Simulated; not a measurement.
## Calculated ²⁰⁹Bi NMR of the central transition for Bi2Se3

Cell: an entry of the Crystallography Open Database (COD) whose atoms were relaxed with PBE, the cell held.

```cif
data_structure
_symmetry_space_group_name_H-M 'P 1'
_symmetry_Int_Tables_number 1
_cell_length_a 9.8405
_cell_length_b 9.8405
_cell_length_c 9.8405
_cell_angle_alpha 24.304
_cell_angle_beta 24.304
_cell_angle_gamma 24.304
_cell_volume 141.89
loop_
_atom_site_label
_atom_site_type_symbol
_atom_site_fract_x
_atom_site_fract_y
_atom_site_fract_z
_atom_site_occupancy
Bi1 Bi 0.40061 0.40061 0.40061 1
Bi2 Bi 0.59939 0.59939 0.59939 1
Se3 Se 0.00000 0.00000 0.00000 1
Se4 Se 0.21115 0.21115 0.21115 1
Se5 Se 0.78885 0.78885 0.78885 1
```

Sites (sets of like atoms) are named by element and the number of their first atom in this list.

The numbers come from a DFT calculation (PBE, plane waves and PAW, scalar-relativistic, 420 eV cutoff, Γ-centred 9×9×9 k-points, Fermi–Dirac smearing 0.02 eV).

²⁰⁹Bi has I = 9/2 and Q = -516.0 mb (Pyykkö 2018); at 16.4 T its Larmor frequency is ν₀ = 114.2 MHz (from the bare nuclear moment; shielding lowers the observed one by a per cent or two). Only the quadrupole interaction is simulated: positions count from each site's isotropic chemical shift, and J coupling is left out, as are shift anisotropy and dipolar coupling, which fast spinning averages.

Problem. Give C_Q, η, the quadrupolar product P_Q = |C_Q|(1 + η²/3)^½, the second-order isotropic shift and the breadth of the pattern (fast magic-angle spinning) for each Bi site.

Solution. 

```csv
site,first shell,C_Q (MHz),η,P_Q (MHz),δ_QIS (ppm),breadth (kHz)
Bi,6 Se at 2.86–3.07 Å,-8.35,0.00,8.35,-7.43,1.82
```

δ_QIS = −(ν_Q²/30ν₀²)[I(I+1) − 3/4](1 + η²/3) × 10⁶ ppm with ν_Q = 3|C_Q|/[2I(2I−1)]; it falls as 1/B₀² in ppm, and the breadth as 1/B₀ in kHz.

An axis of threefold or higher order runs through Bi, so V_zz lies along it and η is zero.

Spin–orbit coupling is left out, which by the program's warning shifts gradients at and beside heavy atoms such as Bi by some per cent, and by up to a factor of two. Newer work puts Q(²⁰⁹Bi) near −420 mb, which would lower these couplings by about a fifth. With a gap of 0.2 eV on this mesh, small gradients can still move by 0.1 × 10²¹ V/m² or more as the k-mesh gets denser.

The run behind this (5 atoms in its input) took 44 s on 4 threads of Arm Neoverse N1, with a peak memory of 0.84 GiB. Launch command: `dft run input.yaml --threads 4 --pin off --max-ram 8192MiB --backend cpu --events-out ev --progress --plain --runs-dir out`. The host was shared, and the program was a development build.
